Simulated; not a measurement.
Molecular dynamics on a 1×1×1 supercell (4 atoms) of MgGeAs2 (ordering on zincblende), relaxed with r2SCAN. Forces come from PBE in a PAW code: constant energy and volume (NVE), velocities drawn at 300 K, steps of 1 fs. Computed, non-magnetic; the trajectory is short and the cell small, so nothing here is a converged average. The structure comes from a prototype and may be hypothetical.

```yaml
crystal:
  lattice:
    - [2.0679063753, 1.1939063024, 6.8086235773]
    - [-2.0679063753, 1.1939063024, 6.8086235773]
    - [0.0, -2.3878126049, 6.8086235773]
  atoms:
    - { symbol: Mg, position: [1.0069469508, 0.0069469508, 0.0069469508] }
    - { symbol: Ge, position: [0.4916926215, 0.4916926215, 0.4916926215] }
    - { symbol: As, position: [0.3772437646, 0.3772437646, 0.3772437646] }
    - { symbol: As, position: [0.8741166631, 0.8741166631, 0.8741166631] }
kpoints:
  mp_grid: { grid: [4, 4, 4] }
hamiltonian:
  xc: pbe
scf:
  occupations: { method: fermi_dirac, width: 0.026 }
md:
  ensemble: nve
  temperature: 300
  timestep: 1.0
  n_steps: 40
  initial_velocities: maxwell_boltzmann
  seed: 5596
```

Run as `dft run input.yaml --threads 4 --pin off --max-ram 3686MiB --backend cpu --events-out ev --progress --plain --runs-dir out`.

Q: It ran on 4 threads of Arm Neoverse V1, with other jobs on the host. About how long did it take, and how much host memory at the peak?

A: About 64 s, with a peak of 0.49 GiB.

```tsv
step	t (fs)	T (K)	free energy F from step 0 (meV/atom)	kinetic energy (meV/atom)	largest force (eV/Å)
0	0	300	0.0	29.1	0.53
1	1	300	0.0	29.1	0.53
2	2	300	0.0	29.1	0.52
3	3	299	0.1	29.0	0.52
4	4	298	0.2	28.9	0.52
5	5	295	0.5	28.6	0.52
6	6	292	0.7	28.3	0.51
7	7	289	1.1	28.0	0.51
8	8	284	1.5	27.6	0.52
9	9	279	2.0	27.1	0.52
10	10	274	2.6	26.5	0.52
11	11	268	3.2	25.9	0.53
12	12	261	3.8	25.3	0.53
13	13	254	4.5	24.6	0.54
14	14	246	5.2	23.9	0.55
15	15	238	6.0	23.1	0.56
16	16	230	6.8	22.3	0.57
17	17	222	7.6	21.5	0.59
18	18	213	8.4	20.7	0.62
19	19	205	9.2	19.8	0.64
20	20	196	10.1	19.0	0.66
21	21	188	10.9	18.2	0.69
22	22	179	11.7	17.4	0.71
23	23	171	12.5	16.6	0.73
24	24	163	13.3	15.8	0.75
25	25	155	14.1	15.0	0.77
26	26	148	14.8	14.3	0.79
27	27	141	15.4	13.6	0.81
28	28	134	16.1	13.0	0.83
29	29	128	16.7	12.4	0.84
30	30	122	17.2	11.9	0.86
31	31	117	17.7	11.4	0.87
32	32	113	18.2	10.9	0.88
33	33	109	18.5	10.5	0.89
34	34	105	18.9	10.2	0.90
35	35	102	19.2	9.9	0.91
36	36	100	19.4	9.7	0.93
37	37	98	19.6	9.5	0.94
38	38	97	19.7	9.4	0.95
39	39	97	19.7	9.4	0.96
40	40	96	19.7	9.3	0.96
```

The temperature goes from 300 K to 96 K in 40 fs. The atoms start on their lattice sites with kinetic energy alone, so much of it first passes into potential energy. The conserved energy stays within 0.01 meV an atom. By the last step the atoms have moved 0.09 Å in the root mean square, the drift of the whole cell taken out, 0.11 Å at most.

Positions (Å) and forces (eV/Å) at step 40:
```
Mg   2.096   1.144   6.908     0.224   0.080   0.080
Ge  -0.102   0.008  10.078     0.882   0.276  -0.266
As   0.057  -0.041   7.648    -0.321  -0.064   0.588
As   0.032   0.050  17.893    -0.785  -0.293  -0.402
```
